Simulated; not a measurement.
Co:
```
CELL_PARAMETERS angstrom
      0.00000     3.23208     3.23208
      3.23208     0.00000     3.23208
      3.23208     3.23208     0.00000
ATOMIC_POSITIONS crystal
  Co 0.75000 0.75000 0.75000
  Co 0.50000 0.50000 0.50000
  Co 0.12500 0.12500 0.62500
  Co 0.12500 0.62500 0.12500
  Co 0.12500 0.12500 0.12500
  Co 0.62500 0.12500 0.12500
```
The run started spin-polarised and ended ferromagnetic.

Relaxed with r²SCAN. Special points in fractions of this cell's reciprocal vectors: Γ (0.000, 0.000, 0.000); X (0.500, 0.000, 0.500); U (0.625, 0.250, 0.625); K (0.375, 0.375, 0.750); L (0.500, 0.500, 0.500); W (0.500, 0.250, 0.750).

Task: List the band energies nearest the Fermi level at these points for plane-wave PAW r²SCAN.

Result: In eV from the Fermi level; about four levels below and three above (degenerate sets whole), none deeper than 8.9 eV; points with the same levels are listed once.

```
k                            below                above
---  -----------------------------  -------------------
Γ ↑  -2.06 -2.06 -1.09 -1.09 -1.09  0.97 2.40 2.40 2.40
X ↑        -2.24 -2.24 -2.12 -2.12  0.65 0.65 1.46 1.46
U ↑        -2.00 -1.98 -1.75 -1.48       0.94 1.53 4.92
L ↑  -2.23 -2.23 -1.91 -1.91 -1.09       1.56 1.90 1.90
W ↑        -1.41 -1.41 -1.35 -1.35  4.41 4.41 6.77 6.77
Γ ↓  -0.71 -0.71 -0.71 -0.45 -0.45       0.42 0.42 0.42
X ↓        -0.24 -0.24 -0.21 -0.21  0.15 0.15 0.46 0.46
U ↓        -1.47 -1.23 -0.69 -0.49       0.00 0.08 0.15
L ↓  -0.52 -0.52 -0.18 -0.18 -0.16  0.35 0.37 0.61 0.61
W ↓        -1.57 -1.57 -0.54 -0.54  0.05 0.05 0.06 0.06
```

Space group Fd-3m. The workflow started from a Materials Project entry (that database holds measured and hypothetical structures alike); the Crystallography Open Database copy checked does not list it. It is not the phase usual at ambient conditions (space group No. 194). The r²SCAN relaxation kept the symmetry of its start; whether a distortion lowers the energy is not shown. Spin order of the final state: ferromagnetic, chosen from 4 collinear starts compared on coarse meshes (ties went to the first, and starts can fall back to one state), not a proven ground state. Other orbital occupations within this spin state were not tried. For itinerant 3d metals, meta-GGAs of the SCAN family and hybrids are commonly reported to give too large moments.

Potentials: the earlier of the program's two PAW sets. The files were generated under PBE; for other functionals the program regenerates the frozen cores, and for LDA and PBEsol the local potential too.
